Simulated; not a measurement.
Relaxed-ion elastic tensor of HfSO in space group P2_13 (No. 198; Hf on 4a, S on 4a, O on 4a) in GPa (Voigt order), PBEsol in a plane-wave PAW code; density 8.36 g/cm³, 14.99 Å³ per atom.

```
 228   112   112   0.0   0.0   0.0
 112   228   112   0.0   0.0   0.0
 112   112   228   0.0   0.0   0.0
 0.0   0.0   0.0  62.2   0.0   0.0
 0.0   0.0   0.0   0.0  62.2   0.0
 0.0   0.0   0.0   0.0   0.0  62.2
```

**Question.** Is the crystal mechanically stable?

**Answer.** Yes: the smallest eigenvalue of C is 62.2 GPa.

**Question.** Work out the Voigt, Reuss and Hill averages.

**Answer.** K_V = 150, K_R = 150, K_H = 150; G_V = 60.5, G_R = 60.4, G_H = 60.5 GPa.

**Question.** Give Young's modulus, Poisson's ratio, Pugh's ratio and the universal anisotropy index.

**Answer.** E = 9KG/(3K + G) = 160 GPa; ν = 0.32; K/G = 2.49 (ductile by the Pugh limit of 1.75); A_U = 5G_V/G_R + K_V/K_R − 6 = 0.01.

**Question.** Estimate the sound speeds and the Debye temperature.

**Answer.** v_l = √((K + 4G/3)/ρ) = 5260 m/s, v_t = √(G/ρ) = 2690 m/s, mean 3010 m/s; Θ = (h/k)(3n/4πV)^(1/3) v_m = 364 K.

**Question.** Give the Zener ratio and Young's modulus along [100], [110] and [111].

**Answer.** A = 2C44/(C11 − C12) = 1.07; 1/E = S11 − 2(S11 − S12 − S44/2)Γ with Γ = 0, 1/4, 1/3 gives 154, 161, 164 GPa.

The first step of the workflow began from a Materials Project structure, measured or hypothetical; the Crystallography Open Database copy checked does not list it. Whether it is the stable phase at ambient conditions was not checked. The cell was relaxed with PBEsol under the symmetry of its start; phonons on a q-mesh show no instability. No spin polarisation was allowed. Spin–orbit coupling is left out wherever it is not named.

Potentials: the later of the program's two PAW sets.
